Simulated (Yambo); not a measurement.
# Optical response of GeS$_{2}$ monolayer at +2 % uniaxial strain

```
CELL_PARAMETERS angstrom
      3.52941     0.00000     0.00000
      0.00000     3.46021     0.00000
      0.00000     0.00000    15.80000
ATOMIC_POSITIONS crystal
  S  0.00000 0.50000 0.91075
  S  0.50000 0.00000 0.08925
  Ge 0.00000 0.00000 0.00063
```

Yambo, RPA with local fields on PBEsol bands; 18×18×1 mesh, 48 bands, 2 Ry local-field block, 0.2 eV broadening; field along y.

```
E (eV)  Im α (Å)  Re α (Å)  Im α, independent particles
------  --------  --------  ---------------------------
0.0         0.00      2.19                         0.00
0.4         0.01      2.20                         0.02
0.8         0.03      2.24                         0.04
1.1         0.06      2.32                         0.07
1.5         0.15      2.46                         0.15
1.9         0.40      2.51                         0.40
2.2         0.43      2.37                         0.43
2.6         0.29      2.48                         0.32
3.0         0.33      2.79                         0.37
3.4         0.54      3.14                         0.63
3.8         0.75      3.55                         0.91
4.1         1.47      4.44                         1.82
4.5         3.63      4.39                         4.61
4.9         4.34      2.68                         5.77
5.2         4.77      1.05                         5.78
5.6         3.98     -0.53                         3.81
6.0         2.44     -0.54                         2.89
6.4         2.28      0.05                         2.79
6.8         2.08      0.04                         2.62
7.1         2.12      0.05                         2.86
7.5         2.14      0.17                         3.08
7.9         2.25     -0.08                         3.28
8.2         2.33     -0.49                         2.92
8.6         2.03     -0.61                         2.60
9.0         1.79     -0.85                         2.15
9.4         1.60     -0.72                         2.02
9.8         1.57     -0.89                         1.79
10.1        1.27     -1.10                         1.25
10.5        0.94     -0.90                         1.04
10.9        0.94     -0.77                         1.10
11.2        0.84     -0.76                         0.97
11.6        0.85     -0.65                         1.00
12.0        0.80     -0.64                         0.97
12.4        0.83     -0.63                         0.92
12.8        0.84     -0.74                         0.61
13.1        0.67     -0.82                         0.46
13.5        0.53     -0.83                         0.36
13.9        0.37     -0.72                         0.31
14.2        0.37     -0.62                         0.33
14.6        0.35     -0.56                         0.33
15.0        0.33     -0.52                         0.31
15.4        0.33     -0.52                         0.27
15.8        0.29     -0.48                         0.26
16.1        0.28     -0.45                         0.25
16.5        0.27     -0.42                         0.23
16.9        0.27     -0.39                         0.22
17.2        0.27     -0.39                         0.20
17.6        0.25     -0.38                         0.18
18.0        0.25     -0.36                         0.16
18.4        0.23     -0.36                         0.14
18.8        0.22     -0.33                         0.14
19.1        0.23     -0.32                         0.13
19.5        0.22     -0.32                         0.11
19.9        0.22     -0.32                         0.10
```

α is the in-plane polarisability per area of the layer, a length; absorbance is 4πω Im α/c. Peak heights and small wiggles depend on the k mesh. Convergence of the RPA response with its 18×18×1 mesh was not tested. No excitonic effects at this level.

Spin-orbit coupling is not included.

Geometry strained from the cell relaxed with PBEsol, atoms relaxed again.

This is a model layer cut from the bulk structure; whether it is stable on its own was not checked.
